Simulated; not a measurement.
Ge$_{4}$H:
```
CELL_PARAMETERS angstrom
      4.06932     0.00000     0.00000
     -2.03466     3.52413     0.00000
      0.00000     0.00000    54.00000
ATOMIC_POSITIONS crystal
  Ge 0.33333 0.66667 0.40104
  Ge 0.66667 0.33333 0.41564
  Ge 0.66667 0.33333 0.46158
  Ge 0.00000 0.00000 0.47696
  Ge 0.00000 0.00000 0.52304
  Ge 0.33333 0.66667 0.53842
  Ge 0.33333 0.66667 0.58436
  Ge 0.66667 0.33333 0.59896
  H  0.33333 0.66667 0.37216
  H  0.66667 0.33333 0.62784
```
The layer is periodic in x and y and isolated along z.

Relaxed with PBE.

Tabulate the total density of states from the unnamed program at the PBE level (PAW).

States/eV per cell of 10 atoms, means over 0.25 eV bins, energy of the bin centre from the valence-band maximum.

```csv
E (eV),total
-7.85,1.23
-7.60,3.77
-7.35,3.28
-7.10,5.04
-6.85,2.39
-6.60,2.20
-6.35,2.51
-6.10,1.04
-5.85,0.97
-5.60,0.92
-5.35,0.91
-5.10,1.01
-4.85,0.90
-4.60,0.32
-4.35,0.30
-4.10,5.33
-3.85,6.74
-3.60,3.40
-3.35,4.08
-3.10,7.22
-2.85,4.94
-2.60,5.97
-2.35,6.10
-2.10,6.67
-1.85,5.23
-1.60,5.54
-1.35,4.45
-1.10,3.31
-0.85,2.30
-0.60,1.36
-0.35,0.48
-0.10,0.30
0.15,0.00
0.40,0.04
0.65,0.14
0.90,0.78
1.15,2.26
1.40,3.41
1.65,5.60
1.90,7.18
2.15,6.48
2.40,3.83
2.65,4.93
2.90,2.84
3.15,5.20
3.40,6.40
3.65,6.81
3.90,8.73
4.15,4.64
```

Space group P-3m1 (diamond (111) sheet of 4 bilayers). The layer was typed in or built on a layer type; whether it exists free-standing was not checked. The PBE relaxation kept the symmetry of its start; whether a distortion lowers the energy is not shown. Scalar-relativistic: spin–orbit coupling is off unless named, which matters more the heavier the elements.

Potentials: the later of the program's two PAW sets.
